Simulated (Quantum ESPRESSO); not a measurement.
Field gradients of MgCl$_{2}$ from PBE PAW (JTH datasets; density from pw.x of a modified build of Quantum ESPRESSO, gradients reconstructed from it by a script). The input of pw.x:

```
&CONTROL
  calculation = 'scf'
  prefix = 'x'
  pseudo_dir = './pseudo'
  outdir = './out'
  tprnfor = .true.
/
&SYSTEM
  ibrav = 0
  nat = 3
  ntyp = 2
  ecutwfc = 50
  ecutrho = 200
  occupations = 'fixed'
  nbnd = 16
/
&ELECTRONS
  conv_thr = 1e-11
/
ATOMIC_SPECIES
Mg 24.305 Mg.GGA_PBE-JTH.UPF
Cl 35.450 Cl.GGA_PBE-JTH.UPF
CELL_PARAMETERS angstrom
    1.820085066231     1.050826602936     6.056700000000
   -1.820085066231     1.050826602936     6.056700000000
   -0.000000000000    -2.101653205873     6.056700000000
ATOMIC_POSITIONS crystal
Mg     0.000000000000     0.000000000000     0.000000000000
Cl     0.260301418814     0.260301418814     0.260301418814
Cl     0.739698581186     0.739698581186     0.739698581186
K_POINTS automatic
7 7 7 0 0 0
```
The cell was made here from a computed Materials Project entry: Cl2 and its equivalents moved by 0.04 Å along (0.00, 0.00, 1.00), space group kept. The parent is MgCl2 in R-3m; whether this form has been observed was not checked. Stability against distortions was not tested.

Vzz is the sum of three terms, each taken along its main axis: the smooth valence density, the ions (nucleus and frozen core) with the augmentation charges of all other spheres, and the all-electron minus smooth density in the atom's own sphere. The split hangs on the datasets.  Cores are frozen. Against all-electron runs on small test molecules, this scheme's |Vzz| missed by −3 to −9 % on Cl. Mg had no test against all-electron runs.

| site | smooth valence density | ions and other spheres | own sphere | Vzz (a.u.) |
|---|---|---|---|---|
| Mg (atom 1) | 0.148 | -0.145 | ? | ? |
| Cl (atoms 2, 3) | 0.011 | -0.028 | ? | ? |

**Question.** Complete the blanks.

**Answer.** 
- Mg (atom 1), own sphere: 0.047
- Mg (atom 1), Vzz (a.u.): 0.050
- Cl (atoms 2, 3), own sphere: -0.280
- Cl (atoms 2, 3), Vzz (a.u.): -0.297
